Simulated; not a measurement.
A starting guess for TaGe₂:

```
CELL_PARAMETERS angstrom
     -3.46289     3.46289     2.78637
      3.46289    -3.46289     2.78637
      3.46289     3.46289    -2.78637
ATOMIC_POSITIONS crystal
  Ge 0.65800 0.15800 0.81600
  Ge 0.84200 0.65800 0.50000
  Ge 0.15800 0.34200 0.50000
  Ge 0.34200 0.84200 0.18400
  Ta 0.25000 0.25000 0.00000
  Ta 0.75000 0.75000 0.00000
```

Task: What pressure and largest force component does the unnamed program at the PBE level (PAW) find here?

Result: -15.2 GPa and 0.14 eV/Å.

Task: Cell and atoms are relaxed under the start's symmetry. What changes?

Result: The volume shrinks by 17.7 % and the energy changes by -232 meV/atom; space group I4/mcm. Structure at the end of this first relaxation, on a coarse k-mesh:
```
CELL_PARAMETERS angstrom
     -3.17775     3.17775     2.72386
      3.17775    -3.17775     2.72386
      3.17775     3.17775    -2.72386
ATOMIC_POSITIONS crystal
  Ge 0.65364 0.15364 0.80728
  Ge 0.84636 0.65364 0.50000
  Ge 0.15364 0.34636 0.50000
  Ge 0.34636 0.84636 0.19272
  Ta 0.25000 0.25000 0.00000
  Ta 0.75000 0.75000 0.00000
```

The cell is a constructed one: a structure type filled with these elements; neither database checked (COD, Materials Project) lists it. COD files the formula under space group No. 180, so this cell is another polymorph or a model. Whether it is the stable phase at ambient conditions was not checked. Symmetry was held in the PBE relaxation; whether a distortion lowers the energy is not shown. The run is not spin-polarised. Scalar-relativistic: spin–orbit coupling is off unless named, which matters more the heavier the elements.

Potentials: the later of the program's two PAW sets.
